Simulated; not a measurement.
Input file for the program:

Input:
```yaml
crystal:
  lattice:
    - [5.5447847671, 0.0, 0.0]
    - [0.0, 5.5447847671, 0.0]
    - [0.0, 0.0, 28.0]
  periodic: [true, true, false]
  atoms:
    - { symbol: Ge, position: [0.7821697481, 0.5, 0.5184780593] }
    - { symbol: Ge, position: [0.2178302519, 0.5, 0.5184780593] }
    - { symbol: Ge, position: [0.5, 0.7821697481, 0.4815219407] }
    - { symbol: Ge, position: [0.5, 0.2178302519, 0.4815219407] }
kpoints:
  mp_grid: { grid: [12, 12, 1] }
hamiltonian:
  xc: r2scan
  dispersion: d4
  pseudopotentials: { kind: paw }
scf:
  occupations: { method: gaussian, width: 0.05 }
relax:
  f_tol: 0.002
  max_steps: 80
  cell: { stress_2d_tol: 0.01 }
output:
  eigenvalues: true
```

Output (shortened):

```
Pseudopotential: Ge, paw, valence charge 14
Functional definition: r2SCAN
Crystal: 4 atoms, lattice volume = 860.850 Å³
Basis set: ecut = 500 eV, 21819 PW (Γ), exchange–correlation on 180×180×864 points (64 copies of the dense FFT grid, shifted against one another)
Bands: 34, of which v1, the nominal top of the filled ones, is band 28 counted from 1 (27 counted from 0)
Symmetry: 8 space group operations
Space group: P-4m2 (ITA 115), of the structure as read, at distance tolerance 9.5e-5 Å
k-points: 28 of 144
SCF 1 converged in 7 iterations: F = -17207.774656 eV  dr2 = 2.15e-8
relax step   1: F+E_penalty+E_count = -17207.77465559 eV  Δ(F+E_penalty+E_count) = +0.000e0 eV  max|allowed force component| = 3.135e-1 eV/Å  Δτ_max = 0.0000 Å  P = +0.424 N/m  Ω = 860.850 Å³  fix = [c, alpha, beta]  reactions: c +0.000 N/m  (7 SCF iters, dr2 …
Crystal: 4 atoms, lattice volume = 884.688 Å³
Basis set: ecut = 500 eV, 22491 PW (Γ), exchange–correlation on 180×180×864 points (64 copies of the dense FFT grid, shifted against one another)
SCF 2 converged in 8 iterations: F = -17207.904427 eV  dr2 = 5.26e-8
relax step   2: F+E_penalty+E_count = -17207.90442674 eV  Δ(F+E_penalty+E_count) = -1.298e-1 eV  max|allowed force component| = 3.388e-1 eV/Å  Δτ_max = 0.0887 Å  P = +0.031 N/m  Ω = 884.688 Å³  energy of the carried Pulay correction = -7.777e-4 eV  fix = [c, …
Crystal: 4 atoms, lattice volume = 895.718 Å³
Basis set: ecut = 500 eV, 22811 PW (Γ), exchange–correlation on 180×180×864 points (64 copies of the dense FFT grid, shifted against one another)
SCF 3 converged in 8 iterations: F = -17208.154439 eV  dr2 = 3.07e-8
relax step   3: F+E_penalty+E_count = -17208.15443866 eV  Δ(F+E_penalty+E_count) = -2.500e-1 eV  max|allowed force component| = 6.529e-1 eV/Å  Δτ_max = 0.2000 Å  P = +0.038 N/m  Ω = 895.718 Å³  energy of the carried Pulay correction = -1.130e-3 eV  fix = [c, …
Crystal: 4 atoms, lattice volume = 915.232 Å³
Basis set: ecut = 500 eV, 23227 PW (Γ), exchange–correlation on 180×180×864 points (64 copies of the dense FFT grid, shifted against one another)
the search or the solves at the SCF's close seem to have found levels that the self-consistency loop had missed (the run counts 1) …
SCF 4 converged in 8 iterations: F = -17208.114035 eV  dr2 = 2.67e-7
relax step   4: F+E_penalty+E_count = -17208.11403504 eV  Δ(F+E_penalty+E_count) = +4.040e-2 eV  max|allowed force component| = 1.242e0 eV/Å  Δτ_max = 0.1950 Å  P = -0.558 N/m  Ω = 915.232 Å³  energy of the carried Pulay correction = -1.744e-3 eV  fix = [c, …
Crystal: 4 atoms, lattice volume = 897.799 Å³
Basis set: ecut = 500 eV, 22835 PW (Γ), exchange–correlation on 180×180×864 points (64 copies of the dense FFT grid, shifted against one another)
SCF 5 converged in 11 iterations: F = -17208.212385 eV  dr2 = 2.17e-13
relax step   5: F+E_penalty+E_count = -17208.21238469 eV  Δ(F+E_penalty+E_count) = -5.795e-2 eV  max|allowed force component| = 1.140e-1 eV/Å  Δτ_max = 0.0947 Å  P = -0.144 N/m  Ω = 897.799 Å³  energy of the carried Pulay correction = -1.196e-3 eV  fix = [c, …
Crystal: 4 atoms, lattice volume = 892.799 Å³
Basis set: ecut = 500 eV, 22699 PW (Γ), exchange–correlation on 180×180×864 points (64 copies of the dense FFT grid, shifted against one another)
SCF 6 converged in 5 iterations: F = -17208.214036 eV  dr2 = 1.79e-8
relax step   6: F+E_penalty+E_count = -17208.21403609 eV  Δ(F+E_penalty+E_count) = -1.651e-3 eV  max|allowed force component| = 1.559e-2 eV/Å  Δτ_max = 0.0084 Å  P = +0.020 N/m  Ω = 892.799 Å³  energy of the carried Pulay correction = -1.037e-3 eV  fix = [c, …
Crystal: 4 atoms, lattice volume = 893.369 Å³
Basis set: ecut = 500 eV, 22723 PW (Γ), exchange–correlation on 180×180×864 points (64 copies of the dense FFT grid, shifted against one another)
SCF 7 converged in 5 iterations: F = -17208.214078 eV  dr2 = 8.94e-9
relax step   7: F+E_penalty+E_count = -17208.21407813 eV  Δ(F+E_penalty+E_count) = -4.204e-5 eV  max|allowed force component| = 2.678e-3 eV/Å  Δτ_max = 0.0031 Å  P = +0.000 N/m  Ω = 893.369 Å³  energy of the carried Pulay correction = -1.056e-3 eV  fix = [c, …
Crystal: 4 atoms, lattice volume = 893.366 Å³
SCF 8 converged in 5 iterations: F = -17208.214079 eV  dr2 = 9.34e-11
relax step   8: F+E_penalty+E_count = -17208.21407890 eV  Δ(F+E_penalty+E_count) = -7.651e-7 eV  max|allowed force component| = 6.248e-4 eV/Å  Δτ_max = 0.0003 Å  P = +0.000 N/m  Ω = 893.366 Å³  energy of the carried Pulay correction = -1.056e-3 eV  fix = [c, …
Crystal: 4 atoms, lattice volume = 893.366 Å³
SCF 9 converged in 8 iterations: F = -17208.215209 eV  dr2 = 1.15e-13
relax step   9: F+E_penalty+E_count = -17208.21520920 eV  Δ(F+E_penalty+E_count) = -1.130e-3 eV  max|allowed force component| = 6.409e-4 eV/Å  Δτ_max = 0.0000 Å  P = +0.002 N/m  Ω = 893.366 Å³  fix = [c, alpha, beta]  reactions: c +0.000 N/m  stress off …
SCF converged after 8 iterations
Free energy (F): -17208.215209 eV
Harris-Foulkes:  -17208.215209 eV  (|F-HF|=3.35e-10)
Internal energy: -17208.214553 eV  (E = F + TS)
E sigma→0 (E₀):  -17208.214881 eV
Entropy (-TS):   -0.000656 eV (-0.164 meV/atom)
Fermi energy:    -4.769645 eV
--- Per-component energies (eV) ---
  E_band       = -1373.528143
  E_kinetic    = 440.086790
  E_local      = -67632.390145  (includes V_loc(G=0)·N_el)
  E_nonlocal   = 1677.494976
  E_hartree    = 32845.089807
  E_xc         = -272.732460
  E_vxc        = -267.802669  (∫ρ·V_xc dr)
  E_paw        = -8133.677776  (= ΣΔE_a)
  E_vpaw       = -1297.381526  (= ΣTr[D̂ρ^β])
  E_aug_tail   = 0.000064  (compensation charges beyond the density's cutoff)
  E_vtau       = 16.284772  (kinetic-family band-sum trace: ∫τ·v_τ [+ j·A + Jᵃ·Aᵃ] dr)
  E_ewald      = 23872.430514
  E_disp       = -0.173261  (pairwise vdW)
  E_core_change = -4.343063  (= ΣΔE_core)
  E_smearing   = -0.000656  (= −TS)
  E_closure    =  0.000000  (closes the sum)
  Σ components = -17208.215209   (vs F -17208.215209, Δ=0.00e0)
--- Forces (eV/Å), atoms counted from 1 ---
  atom   1  Ge     0.00064089     0.00000000     0.00006600
  atom   2  Ge    -0.00064089     0.00000000     0.00006600
  atom   3  Ge     0.00000000     0.00064089    -0.00006600
  atom   4  Ge     0.00000000    -0.00064089    -0.00006600
  max |Σ_I F_I| component: 1.67e-16 eV/Å
--- 2D stress c σ (N/m, compression-positive) ---
        0.002450       0.000000       0.000000
        0.000000       0.002450       0.000000
        0.000000       0.000000       0.000000
  P = ½ c Tr σ = 0.0025 N/m
--- Band table (eV; the first three rows and the last of 28) ---
  k-point 0: bands = ["-30.5781", "-30.4016", "-30.4016", "-30.3994", "-30.3794", "-30.3318", "-30.3091", "-30.2458", "-30.2408", "-30.2408", "-30.2280", "-30.1403", "-30.1403", "-30.1239", "-30.1168", "-30.0999", "-30.0999", "-30.0411", "-30.0411", …
  k-point 1: bands = ["-30.5751", "-30.4232", "-30.4052", "-30.3778", "-30.3770", "-30.3321", "-30.3084", "-30.2484", "-30.2480", "-30.2380", "-30.2209", "-30.1415", "-30.1392", "-30.1236", "-30.1179", "-30.0999", "-30.0988", "-30.0411", "-30.0409", …
  k-point 2: bands = ["-30.5663", "-30.4435", "-30.4147", "-30.3741", "-30.3546", "-30.3328", "-30.3064", "-30.2607", "-30.2511", "-30.2331", "-30.2104", "-30.1440", "-30.1360", "-30.1236", "-30.1205", "-30.1001", "-30.0959", "-30.0409", "-30.0401", …
  k-point 27: bands = ["-30.5430", "-30.4600", "-30.4600", "-30.3121", "-30.3121", "-30.2985", "-30.2985", "-30.2852", "-30.2685", "-30.2124", "-30.2025", "-30.1574", "-30.1574", "-30.1412", "-30.1007", "-30.1007", "-30.0838", "-30.0838", "-30.0659", …
--- Relaxed structure (8 steps of the walk, 7 accepted, 1 SCFs on fresh bases) ---
  F+E_penalty+E_count = -17208.21520920 eV   max|allowed force component| = 6.409e-4 eV/Å   (the final SCF, on the basis selected at the relaxed cell)
  cell:  # Å, volume = 893.3665 Å³
    - [5.6485347506392545, 0.0, 7.106187835292525e-81]
    - [0.0, 5.6485347506392545, 6.36084454497189e-97]
    - [3.588475797452035e-80, 3.212093070158314e-96, 28.0]
  atoms:
    - { symbol: Ge, position: [0.7962022635063879, 0.49999999999999994, 0.5049539469521028] }
    - { symbol: Ge, position: [0.203797736493612, 0.49999999999999994, 0.5049539469521028] }
    - { symbol: Ge, position: [0.49999999999999994, 0.7962022635063879, 0.4950460530478973] }
    - { symbol: Ge, position: [0.49999999999999994, 0.203797736493612, 0.4950460530478973] }
```

Cost: about 22 core-minutes (a rough figure) on shared cores.

The layer was typed in or built on a layer type; whether it exists free-standing was not checked. The cell was relaxed with r²SCAN+D4 under the symmetry of its start; whether a distortion lowers the energy is not shown. Scalar-relativistic: spin–orbit coupling is off unless named, which matters more the heavier the elements.

Potentials: the later of the program's two PAW sets.

The program is a plane-wave DFT code.
